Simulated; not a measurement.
NbAs (NbAs type, space group I4_1md)

```
NbAs
1.0
   -1.73679     1.73679     5.87436
    1.73679    -1.73679     5.87436
    1.73679     1.73679    -5.87436
Nb As
2 2
Direct
  0.99889   0.99889   0.00000
  0.74889   0.24889   0.50000
  0.41711   0.41711   0.00000
  0.16711   0.66711   0.50000
```

Equation-of-state scan: isotropic scaling of the cell above, V₀ being its volume. The atoms relax within the cell's symmetry.

These are PBE (plane waves to 420 eV, PAW, scalar-relativistic) values and carry that method's errors. k mesh 19×19×19 (Γ-centred), Fermi-Dirac smearing 0.05 eV. Stress and pressure are positive under compression. At this level the bands of NbAs touch or barely overlap. NbAs is run without spin polarisation. NbAs was relaxed with its symmetry unable to fall. Relaxed NbAs has the space group of a phase filed in the COD or a table of measured cells, and wasn't matched to it further.

At one point of the scan the stress tensor (GPa) is:

```
  -15.8      0.0      0.0
    0.0    -15.8      0.0
    0.0      0.0    -13.5
```

Problem. Which point is it?
A) V/V₀ = 1.096
B) V/V₀ = 1.064
C) V/V₀ = 1.128
D) V/V₀ = 1.160

Solution. C, V/V₀ = 1.128

(A scan under strain: stresses follow from slopes of the energy per volume, elastic moduli from its curvatures.)
